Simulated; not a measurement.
ScAl$_{3}$ (Cu3Au type), relaxed and computed with several functionals (plane waves, PAW).

```tsv
functional	a (Å)	ΔH_f (eV/atom)	B₀ by P(V) fit (GPa)
PBEsol	___	___	___
PBE	4.105	-0.45	86.1
r²SCAN	4.086	-0.49	93.7
LDA	4.031	-0.50	96.2
```

Question: Complete the blanks.

Answer: 
- PBEsol, a (Å): 4.071
- PBEsol, ΔH_f (eV/atom): -0.47
- PBEsol, B₀ by P(V) fit (GPa): 91.4

All cells were relaxed under the symmetry of their starts (and spin orders); stability against distortions was not tested throughout. Named crystals with no word on spin ran without spin polarisation.

Potentials: the earlier of the program's two PAW sets. The files were generated under PBE; for other functionals the program regenerates the frozen cores, and for LDA and PBEsol the local potential too.

The program is a plane-wave DFT code.

Formation energies count from the lowest solids of the elements computed at the same level, not from gases.
